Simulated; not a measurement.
The relaxed structure here is a generated cell of MoP: the first start was made by a random draw of sites in a space group, and the end was not matched to a known phase here, so it may be hypothetical.

One stationary structure of MoP. Space group P1 (No. 1). Level of theory: PBE (plane waves to 420 eV, PAW, scalar-relativistic).

```cif
data_Mo6P6
_chemical_formula_sum 'Mo6 P6'
_space_group_name_H-M_alt 'P1'
_space_group_IT_number 1
_space_group_name_Hall 'P 1'
_cell_length_a 4.53677
_cell_length_b 4.91182
_cell_length_c 8.72328
_cell_angle_alpha 84.599
_cell_angle_beta 75.771
_cell_angle_gamma 76.023
loop_
_atom_site_label
_atom_site_type_symbol
_atom_site_symmetry_multiplicity
_atom_site_Wyckoff_symbol
_atom_site_fract_x
_atom_site_fract_y
_atom_site_fract_z
_atom_site_occupancy
Mo1 Mo 1 a 0.33533 0.82506 0.88597 1
Mo2 Mo 1 a 0.48805 0.41428 0.34379 1
Mo3 Mo 1 a 0.90471 0.40298 0.01115 1
Mo4 Mo 1 a 0.28064 0.85436 0.51445 1
Mo5 Mo 1 a 0.39367 0.35882 0.68089 1
Mo6 Mo 1 a 0.93663 0.84858 0.22976 1
P1 P 1 a 0.91166 0.72648 0.76932 1
P2 P 1 a 0.05986 0.30428 0.26324 1
P3 P 1 a 0.46004 0.27100 0.95760 1
P4 P 1 a 0.74363 0.01703 0.49632 1
P5 P 1 a 0.94000 0.18545 0.73895 1
P6 P 1 a 0.49810 0.79430 0.14029 1
```

```yaml
volume_per_atom: 15.23 Å³
density: 6.92 g/cm³
band_gap: no gap (metallic)
Density of states at the Fermi level: about 0.56 states/eV/atom (0.05 eV Fermi–Dirac broadening, 11×10×6 k-mesh)
shortest_distances: P–P 2.28 Å; Mo–P 2.34 Å; Mo–Mo 2.59 Å
k-mesh: 11×10×6
```

Band energies at high-symmetry points (eV from the Fermi level; labels of this space group; no spin-orbit coupling), from −5 eV up to 2.0 eV:

| point | energies |
|---|---|
| Γ | -4.80 -4.71 -4.30 -4.10 -3.97 -3.63 -3.40 -3.16 -2.90 -2.69 -2.42 -2.15 -1.86 -1.78 -1.63 -1.33 -1.18 -0.88 -0.53 -0.39 -0.16 0.42 0.91 1.13 1.30 1.39 1.73 |
| X | -4.86 -4.80 -4.70 -4.34 -4.16 -3.86 -3.67 -3.39 -3.13 -2.88 -2.60 -2.57 -1.99 -1.87 -1.77 -1.64 -1.40 -1.13 -0.91 -0.39 -0.17 -0.10 0.40 0.93 0.99 1.22 1.34 1.60 1.99 |
| Y | -4.78 -4.63 -4.38 -3.82 -3.65 -3.40 -3.31 -3.09 -3.05 -2.91 -2.47 -2.34 -2.13 -1.68 -1.55 -1.29 -1.10 -0.88 -0.39 -0.32 0.07 0.17 0.39 0.73 1.26 1.40 1.75 1.91 |
| Z | -4.79 -4.57 -4.44 -4.01 -3.77 -3.53 -3.34 -3.11 -2.92 -2.78 -2.67 -2.57 -2.02 -1.99 -1.74 -1.26 -1.17 -1.08 -0.69 -0.49 -0.22 0.01 0.22 0.41 0.95 1.28 1.44 1.60 1.81 |
| R | -4.47 -4.34 -4.01 -3.80 -3.64 -3.42 -2.81 -2.73 -2.56 -2.23 -2.19 -2.04 -1.89 -1.74 -1.59 -1.22 -0.93 -0.81 -0.48 -0.32 -0.18 0.06 0.47 0.76 1.09 1.14 1.28 1.49 1.82 2.01 |
| T | -4.85 -4.61 -4.32 -4.21 -3.95 -3.62 -3.25 -2.99 -2.81 -2.66 -2.65 -2.05 -2.00 -1.93 -1.53 -1.37 -1.29 -1.06 -0.66 -0.54 -0.24 0.10 0.32 0.52 0.79 0.89 1.23 1.35 1.64 1.67 1.91 |
| U | -4.98 -4.87 -4.34 -4.26 -3.74 -3.61 -3.33 -3.23 -2.84 -2.50 -2.40 -2.15 -2.09 -2.04 -1.66 -1.36 -1.21 -1.07 -0.92 -0.61 -0.14 0.13 0.33 0.53 0.76 1.15 1.32 1.60 1.73 |
| V | -4.97 -4.81 -4.67 -4.55 -3.80 -3.75 -3.30 -3.25 -3.11 -2.82 -2.73 -2.46 -2.33 -2.01 -1.75 -1.53 -1.34 -1.27 -0.93 -0.55 -0.46 -0.25 0.32 0.76 0.88 1.16 1.42 1.74 1.88 |

The calculation was run without spin polarisation, so magnetic order was not tested.

It was reached from a disturbed copy of a P6/mmm (No. 191) cell, against which it lies -1.00 eV/atom.
